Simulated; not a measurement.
Ge (space group R-3)

```xyz
8
Lattice="4.9254 2.8437 1.9519 -4.9254 2.8437 1.9519 0.0000 -5.6873 1.9519" Properties=species:S:1:pos:R:3 pbc="T T T"
Ge     0.0000     0.0000     4.1937
Ge     0.0000     0.0000     1.6619
Ge    -3.4270    -0.8854     2.5195
Ge     3.4270     0.8854     3.3361
Ge     2.4803    -2.5252     2.5195
Ge    -2.4803     2.5252     3.3361
Ge     0.9467     3.4106     2.5195
Ge    -0.9467    -3.4106     3.3361
```

The slice is a (-1 1 0 0) plane (indices of the conventional cell) through the point (0.466, 0.970, 0.274) (fractional), spanned by u = [111] and v = [1 0 -1] in vectors of this cell: u (5.86 Å) and v (9.85 Å, at 90° to u). It covers one period; positions are fractions (u, v).

Level of theory: PBEsol (plane waves to 420 eV, PAW, scalar-relativistic). k mesh 10×10×10. These are valence fields of a PAW run, semicore shells included where kept as valence: close to a nucleus they are smooth pseudo fields. Ge was relaxed with its symmetry unable to fall. This structure of Ge comes from the Materials Project and wasn't matched to a measured cell, so whether it has been observed is unchecked; the measured ambient cells at hand have space group No. 227.

**Question.** Sketch the electron localisation function (ELF) on this plane as a map.

**Answer.** 
```
|xxxx--====::            ..::++##++--xx|
|::--++++++::              ..::==++==--|
|++++####++--......::::::..    ::======|
|**##%%##++======++++++++==::    ..--++|
|==****++++++******++++++++++::    ..::|
|::======++**####++==--==++**++::    ..|
|::--====++**%%**==..xx..==**%%++--::::|
|==========**##++--xxxxxx==##@@%%**++==|
|**++------==**++==..xx..++%%@@##++++**|
|**++::....::==++====--==**@@@@**++++++|
|**==::    ..--++++++==++##%%##++++++++|
|++--..    ..--==++++++==++**++++++++++|
|++::    ..::--====--::..::--++++++++**|
|==..    ::==++++==::..    ::==**######|
|--..  ..==**####++--..  ..::==##%%%%**|
|==..  ::**%%%%##**++==::--==++++**##**|
|==....--####**++++++++++++++======++++|
|++::..--**++==----==++####++==----==++|
|++::..--++++--::::==++%%##++==::::==++|
|**::..--++++==----==++####++==----++++|
|**::..::++++++======++****++++++++****|
|==..  ::**####****++==----==++++**####|
|::    ::**%%@@%%##++::....::--++****==|
|    ..==**********++::      ..::--::..|
|    ::++====----====--..              |
|..::++++==::xxxx--====::              |
|--++##**==xxxxxx..==++--..        ..::|
|**##@@%%++::xxxx--==++==::....::--++++|
|++++%%@@##++----==++++==::::--++##**++|
|::--++%%%%**======++==------++####++--|
|xxxx--++##**====------::--==**%%**==xx|
|xxxx::==++--::..........::==**%%++::xx|
```
Scale: ten equal steps from 0.05 (start of ' ') to 0.74 (end of '@'), in the order ' .:-=+*#%@'. Values: electron localisation function (ELF). The map has 19 points along u (two characters each, u = 0 at the left) and 32 along v (v = 0 in the bottom row). Points within 0.5 Å of a nucleus are blanked (x), as the pseudised field means little there.
